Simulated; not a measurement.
Si in space group P6_3/mmc (No. 194; Si on 4f), PBEsol (plane waves, PAW). The conduction-band minimum lies at M, with 3 equivalent valleys. Second derivatives d²E/dk² of the lowest band at one valley (eV·Å²), along Cartesian directions:

| direction | d²E/dk² |
|---|---|
| [100] | 71.08 |
| [010] | 7.183 |
| [001] | 6.930 |
| [110] | 39.16 |
| [101] | 39.03 |
| [011] | 7.055 |

Find the principal effective masses, the density-of-states mass and the conductivity mass.

Off-diagonal terms follow from H_xy = H[110] − (H_xx + H_yy)/2, and m*/mₑ = 7.620 eV·Å² over each eigenvalue: 0.11, 1.1, 1.1. One valley's DOS mass (m₁m₂m₃)^(1/3) = 0.50, conductivity mass 3/(Σ 1/mᵢ) = 0.27 mₑ.

What effective density of states Nc follows at 300 K for parabolic valleys?

Nc = 2.509e19 × 3 × (0.50)^(3/2) ≈ 2.7e19 cm⁻³.

With the computed static dielectric constant 13.4 (mean of the diagonal), estimate a hydrogenic donor's binding energy and radius.

E = 13.606 eV × 0.27/13.4² ≈ 20 meV; a = 0.529 Å × ε/m* ≈ 26 Å. Semilocal masses tend to be too small when the gap is underestimated.

The first step of the workflow began from a Materials Project structure, measured or hypothetical; the Crystallography Open Database copy checked does not list it. It is not the phase usual at ambient conditions (space group No. 227). The cell was relaxed with PBEsol under the symmetry of its start; its stability against distortions is not shown here.

Potentials: the earlier of the program's two PAW sets. The files were generated under PBE; for other functionals the program regenerates the frozen cores, and for LDA and PBEsol the local potential too.
